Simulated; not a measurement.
The relaxed structure here is a generated cell of Si: the first start was made by placing the elements on the sites of a structure type, and the end was not matched to a known phase here, so it may be hypothetical. Known forms of Si include space group No. 227.

A relaxed structure of Si. Space group P6₃/mmc (No. 194), AFLOW prototype A_hP4_194_ac (A3', as in La). Method: PBE (plane waves to 420 eV, PAW, scalar-relativistic).

Space group P6₃/mmc (No. 194); a = 2.7167 Å, b = 2.7167 Å, c = 9.0232 Å, α = 90.00°, β = 90.00°, γ = 120.00°

| atom | site | symmetry | x | y | z |
|---|---|---|---|---|---|
| Si | 2a | -3m. | 0.0000 | 0.0000 | 0.0000 |
| Si | 2c | -6m2 | 0.3333 | 0.6667 | 0.2500 |

- Volume per atom = 14.42 Å³
- Shortest distances = Si–Si 2.72 Å
- k-mesh = 20×20×5

No spin polarisation in the result.

The run could not lose the symmetry of its start, so the end can be a saddle point.

All atoms sit on sites fixed by symmetry, so only the cell could relax.
